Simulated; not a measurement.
BiTeBr (P3m1), relaxed with PBE (plane waves, PAW): a = 4.348 Å, b = 4.348 Å, c = 7.207 Å, α = 90.00°, β = 90.00°, γ = 120.00°.

```
Property        Result
--------------  ------
gap (eV)          1.34
ΔH_f (eV/atom)   -0.51
```

The same phase is relaxed and computed with r²SCAN in the same code. What are the cell and these values now?

a = 4.317 Å, b = 4.317 Å, c = 6.865 Å, α = 90.00°, β = 90.00°, γ = 120.00°.

- gap (eV) = 1.54
- ΔH_f (eV/atom) = -0.56

Standing as an ambient phase not checked: BiTeBr, P3m1 (Bi on 1a, Te on 1b, Br on 1c). Weakly bound layers, chains or molecules computed without a dispersion correction, so cells and soft constants are ill determined: BiTeBr, P3m1 (Bi on 1a, Te on 1b, Br on 1c) with PBE; BiTeBr, P3m1 (Bi on 1a, Te on 1b, Br on 1c) with r²SCAN. Perhaps ordered models of mixed-site phases: BiTeBr, P3m1 (Bi on 1a, Te on 1b, Br on 1c). All cells were relaxed under the symmetry of their starts (and spin orders); stability against distortions was not tested throughout. Spin–orbit coupling is left out wherever it is not named.

Potentials: the later of the program's two PAW sets.

The program is a plane-wave DFT code.

Formation energies count from the lowest solids of the elements computed at the same level, not from gases.
